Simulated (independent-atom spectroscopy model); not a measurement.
Electron backscattering and penetration of LaCo₂AsN

Material: LaCo₂AsN, density 7.913 g/cm³ (from a DFT-relaxed cell). Monte Carlo simulation with 6000 electron tracks, free-atom Dirac elastic cross sections and the Joy-Luo stopping power; no straggling, secondaries or channelling.

Input settings:

```yaml
task: "sem"
elements: ["La", "Co", "As", "N"]
counts: [1, 2, 1, 1]
density: 7.913   # g/cm^3
beam_energy: [10, 25, 30]   # keV
tilt: 60   # deg
```

Beam tilt 60° from the normal.

```tsv
beam (keV)	backscatter coefficient	mean exit energy / beam energy	depth holding 99 % of tracks (nm)	median deposition depth (nm)	radius holding 90 % of exits (nm)
10	0.52	0.78	340	89	210
25	0.55	0.80	1600	410	920
30	0.54	0.81	2100	560	1200
```

Run: 1.7 s of CPU time on 1 thread of Intel(R) Xeon(R) Processor @ 2.60GHz (shared host), peak memory 0.87 GiB.
